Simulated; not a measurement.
Consider the following.

LaB:
Space group Fm-3m (No. 225); a = b = c = 5.5748 Å, α = β = γ = 90.00°

```tsv
atom	site	symmetry	x	y	z
La	4a	m-3m	0.0000	0.0000	0.0000
B	4b	m-3m	0.5000	0.5000	0.5000
```
(The calculation used a cell of 2 atoms; values per cell refer to that cell.)

This is the PBEsol-relaxed structure.

Q: All from plane-wave PAW PBEsol, unless another level is named. Give the elastic constants (relaxed ions, GPa).

A: C11 = 14.2, C12 = 83.3, C44 = 4.8.

Q: Next, the highest zone-centre frequency?

A: 131 cm^-1.

The start of the workflow was typed in or built on a structure type; neither database checked (COD, Materials Project) lists it. Whether it is the stable phase at ambient conditions was not checked. The cell was relaxed with PBEsol under the symmetry of its start. At this level the phase is mechanically unstable. Its formation energy is positive at this level, so the cell may be metastable or incomplete. As this level gives no gap, shear constants depend on the k-mesh and smearing (Fermi–Dirac, 0.1 eV here). As this level gives no gap, phonon frequencies hold no LO–TO term and depend on the k-mesh and smearing (Fermi–Dirac, 0.1 eV here). On the denser mesh and wider smearing of the elastic run this cell carries a stress of 0.5 GPa. Scalar-relativistic: spin–orbit coupling is off unless named, which matters more the heavier the elements.

Potentials: the earlier of the program's two PAW sets. The files were generated under PBE; for other functionals the program regenerates the frozen cores, and for LDA and PBEsol the local potential too.
